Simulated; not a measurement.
NaCuSe:
```
NaCuSe
1.0
    4.09939     0.00000     0.00000
    0.00000     4.09939     0.00000
    0.00000     0.00000     6.89753
Na Cu Se
2 2 2
Cartesian
  2.04970   0.00000   1.12489
  0.00000   2.04970   5.77263
  0.00000   0.00000   3.44876
  2.04970   2.04970   3.44876
  2.04970   0.00000   4.97788
  0.00000   2.04970   1.91964
```

Relaxed with PBE. Special points in fractions of this cell's reciprocal vectors: Γ (0.000, 0.000, 0.000); X (0.000, 0.500, 0.000); M (0.500, 0.500, 0.000); Z (0.000, 0.000, 0.500); R (0.000, 0.500, 0.500); A (0.500, 0.500, 0.500).

Task: List the band energies nearest the Fermi level at these points for PBE with spin–orbit coupling (plane waves, PAW).

Result: In eV from the Fermi level; about four levels below and three above (degenerate sets whole), none deeper than 8.9 eV; points with the same levels are listed once.

```
k                    below                above
-  -----------------------  -------------------
Γ  -0.08 -0.08 -0.05 -0.05  0.01 0.01 2.29 2.29
X  -0.52 -0.52 -0.52 -0.52  2.79 2.79 2.79 2.79
M  -1.20 -1.20 -1.20 -1.20  2.27 2.27 2.27 2.27
Z  -0.24 -0.24 -0.15 -0.15  1.91 1.91 2.07 2.07
R  -0.51 -0.51 -0.51 -0.51  1.44 1.44 1.44 1.44
A  -1.16 -1.16 -1.16 -1.16  3.40 3.40 3.40 3.40
```

Space group P4/nmm. The workflow started from a Materials Project entry (that database holds measured and hypothetical structures alike); the Crystallography Open Database files this formula in space group No. 129, but the cells were not matched. Its standing as an ambient phase is unchecked. Symmetry was held in the PBE relaxation; of distortions, only those at the zone centre were tested. The run is not spin-polarised. The Fermi level of a semimetal is unsure by some 0.05 eV on such meshes.

Potentials: the later of the program's two PAW sets.
